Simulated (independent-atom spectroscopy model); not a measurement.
Angle-resolved photoemission from 0.46 nm C on Si

Calculated: angle-resolved photoelectron peak ratio of a uniform film on a substrate, with effective attenuation lengths from TPP-2M inelastic mean free paths (nominal band gaps) corrected for elastic scattering by the single-scattering albedo, Dirac-Hartree-Slater cross sections, magic-angle geometry in the dipole approximation. Angles are from the surface normal. Film C (1.98 g/cm³) on Si (2.33 g/cm³), photon energy 9251.7 eV, peaks C 1s (film) and Si 1s (substrate).

Attenuation lengths: 16.1 nm for the film peak in the film, 13.6 nm for the substrate peak in the film and 12.1 nm in the substrate.

The ratio is R = R∞·[1 − exp(−d/(L_f cos θ))]/exp(−d/(L_s cos θ)), with L_f and L_s the first two lengths and R∞ = 0.07360 the ratio of the bulk signals, which holds the third.

| emission angle (°) | film/substrate ratio |
| --- | --- |
| 0 | 0.00215 |
| 10 | 0.00218 |
| 20 | 0.00229 |
| 30 | 0.00249 |
| 40 | 0.00282 |
| 45 | 0.00306 |
| 50 | 0.00338 |
| 55 | 0.00380 |
